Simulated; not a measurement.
## Property card for Ti

Ti:
```yaml
crystal:
  lattice:
    - [0.00000, 2.93226, 2.93226]
    - [2.93226, 0.00000, 2.93226]
    - [2.93226, 2.93226, 0.00000]
  atoms:
    - { symbol: Ti, position: [0.00000, 0.00000, 0.00000] }
    - { symbol: Ti, position: [0.25000, 0.25000, 0.25000] }
```
The run is spin-polarised; directions of the spins, atom by atom: ↑ ↑.

Space group Fd-3m (No. 227), diamond; conventional cell a = 5.8645 Å, b = 5.8645 Å, c = 5.8645 Å, α = 90.00°, β = 90.00°, γ = 90.00°.

Method: PBEsol in a plane-wave PAW code. The cell and atoms are relaxed at this level. Other levels are named where they apply.

**Cell and energy**

```
Property             Result
---------------  ----------
Volume per atom    25.21 Å³
Density          3.15 g/cm³
```

**Electronic structure**

```
Quantity                                                                    Value
------------------------------------  -------------------------------------------
Electronic character                                            metallic (no gap)
Density of states at the Fermi level  1.8 states/eV per atom (mean over ±0.08 eV)
```

**Magnetism**

```
Property                  Result
--------------  ----------------
Magnetic order     ferromagnetic
Net moment      2.15 μB per atom
```

**Mechanics**

```
Property                                                                Value
-------------------------------------  --------------------------------------
Bulk modulus (Birch–Murnaghan fit)                                   22.2 GPa
Pressure derivative B′                                                    1.1
Elastic constants (relaxed ions, GPa)     C11 = -17.6, C12 = 41.5, C44 = -149
Mechanical stability                   unstable (C has a negative eigenvalue)
```

The start of the workflow was typed in or built on a structure type; neither database checked (COD, Materials Project) lists it. It is not the phase usual at ambient conditions (space group No. 194). The cell was relaxed with PBEsol under the symmetry of its start. Magnetic state: ferromagnetic, chosen from 4 collinear starts compared on coarse meshes (ties went to the first, and starts can fall back to one state), not a proven ground state. As this level gives no gap, shear constants depend on the k-mesh and smearing (Fermi–Dirac, 0.1 eV here).

Potentials: the earlier of the program's two PAW sets. The files were generated under PBE; for other functionals the program regenerates the frozen cores, and for LDA and PBEsol the local potential too.
